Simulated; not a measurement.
## Is this NiRuC6N6 stable against decomposition?

Theory: DFT PBE, scalar-relativistic, plane waves, PAW. Settings: cutoff 420 eV, Γ-centred meshes spaced at most about 0.3 Å⁻¹, and about 0.25 Å⁻¹ or finer for metals (2π included), Gaussian smearing. Spin is collinear.

The zero of energy is the elements' standard structures at the same level (N₂ as a molecule); no fitted shifts are applied.

These are static total energies at zero pressure. The reference form of C is held partly by dispersion forces, which this level lacks. The magnetic state reached may not be the lowest.

The competitors are the elements and 10 reference phases of this chemical system (from databases or known types, among them C2N3, C3N4, CN, Ni3C, Ni3N, Ni4Ru, NiCN2, NiRu), relaxed at the same level; other known phases may be missing.

The candidate was reached from: cyanide-bridged rock-salt net of two metals, 0 guest cations a cell.

Space group Fm-3m (No. 225). a = 10.121 Å, b = 10.121 Å, c = 10.121 Å, α = 90.00°, β = 90.00°, γ = 90.00°
```
atom  site  symmetry       x       y       z
  Ni    4b      m-3m  0.5000  0.0000  0.0000
  Ru    4a      m-3m  0.0000  0.0000  0.0000
   C   24e      4m.m  0.1993  0.0000  0.0000
   N   24e      4m.m  0.3147  0.0000  0.0000
```

Problem. Into what would it decompose?

Solution. Its formation energy is 0.490 eV/atom. The lowest competing mixture at this composition is this:

```json
{"phase": "Ni", "space group": "-", "source": "element", "share of atoms": "0.0714", "ΔE_f (eV/atom)": "-0.0004"}
{"phase": "Ru", "space group": "-", "source": "element", "share of atoms": "0.0714", "ΔE_f (eV/atom)": "0.000"}
{"phase": "C", "space group": "-", "source": "element", "share of atoms": "0.4286", "ΔE_f (eV/atom)": "-0.0002"}
{"phase": "N₂ gas", "space group": "-", "source": "element", "share of atoms": "0.4286", "ΔE_f (eV/atom)": "0.000"}
```

The lowest database cells of Ni (-0.0004) and C (-0.0002) lie slightly below the reference, hence the non-zero entries.

The mixture lies at 0.000 eV/atom, and the candidate lies 0.49 eV/atom above it. The candidate matches no cell in the subsets of the Crystallography Open Database and the Materials Project at hand. Such a cell could exist only far from equilibrium. It carries parallel moments up to 0.2 μB.
